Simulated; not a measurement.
# All-electron card of CmIr2

```xyz
6
Lattice="0.0000 3.7805 3.7805 3.7805 0.0000 3.7805 3.7805 3.7805 0.0000" Properties=species:S:1:pos:R:3 pbc="T T T"
Cm    3.7805    3.7805    3.7805
Cm    5.6707    5.6707    5.6707
Ir    0.9451    0.9451    0.9451
Ir    0.9451    2.8354    2.8354
Ir    2.8354    2.8354    0.9451
Ir    2.8354    0.9451    2.8354
```

Atoms are numbered in the order listed.

The cell comes from COD entry 1524325, which wasn't checked; take it as a given geometry.

Semilocal functionals without a Hubbard term describe localised f shells poorly; where the shell is localised, the real material differs.

Runs of this kind can end on a higher state of the open shell or of the magnetic order, so this needn't be the ground state of the method.

No spin–orbit coupling, which matters for the heavy atoms here.

Levels of theory: DFT, PBE, all-electron LAPW, scalar-relativistic; DFT, PBE, PAW with the program's default frozen-core files, scalar-relativistic.

For LAPW: a Γ-centred 8×8×8 k mesh, Fermi–Dirac smearing of 0.03 eV, basis error target 1 meV/atom, spin-polarised from start moments Cm1 7, Cm2 7 μB. PAW takes a cutoff of 420 eV at this cell. The runs share mesh, smearing and spin set-up. Values come from LAPW unless marked.

* Pressure at this cell: 5.19 GPa
* Band gap: none: bands cross the Fermi level, a metal
* Moment of the cell: 13.97 μB
* Moments in the spheres: Cm1 6.73, Ir3 0.01 μB
* Density of states at the Fermi level (0.2 eV bin): 2.82 states/eV per cell
* Löwdin charges (with 0.55 e of the cell spilling out of the atomic basis, so their sizes and signs hang on that basis): Cm1 -0.27, Ir3 0.27 e
* Bader charges (from the PAW run): Cm1 +1.32, Ir3 -0.66 e
* Volume per atom: 18.01 Å³

Cost: of two timed runs behind this (inputs of 6 atoms), the shorter needed 48 s of wall time and the longer 7.1 min, on 2 threads (processor not recorded). The program was a development build.
